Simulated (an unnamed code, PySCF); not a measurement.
**What different calculations give for C2H5N (SMILES C=NC)**

| quantity | value | level | conditions |
|---|---|---|---|
| dipole moment | 1.58 D | CAM-B3LYP/def2-TZVPD, PySCF | [1] |
| dipole moment | 1.73 D | HF/def2-TZVPD, PySCF | [1] |
| dipole moment | 1.40 D | PBE/def2-TZVPD, PySCF | [1] |
| highest occupied level | -8.83 eV | CAM-B3LYP/def2-TZVPD, PySCF | [1] |
| highest occupied level | -11.13 eV | HF/def2-TZVPD, PySCF | [1] |
| highest occupied level | -5.91 eV | PBE/def2-TZVPD, PySCF | [1] |
| mean static polarisability | 35.8 bohr³ | CAM-B3LYP/def2-TZVPD, PySCF | [1] |
| mean static polarisability | 34.1 bohr³ | HF/def2-TZVPD, PySCF | [1] |
| mean static polarisability | 37.7 bohr³ | PBE/def2-TZVPD, PySCF | [1] |
| orbital gap | 9.61 eV | CAM-B3LYP/def2-TZVPD, PySCF | [1] |
| orbital gap | 13.16 eV | HF/def2-TZVPD, PySCF | [1] |
| orbital gap | 4.42 eV | PBE/def2-TZVPD, PySCF | [1] |
| atomisation energy | 730.7 kcal/mol | CCSD(T)/CBS(cc-pVQZ,cc-pV5Z) + [CCSDT(Q) - CCSD(T)]/cc-pVDZ + core + X2C, the unnamed code | [2] |

[1] gas phase, geometry PBE0-D3(BJ)/def2-TZVP. [2] electronic, to ground-state atoms. No spin-orbit coupling.

Levels differ between rows, so values are not all on one footing.

The unnamed code is a first-principles code.
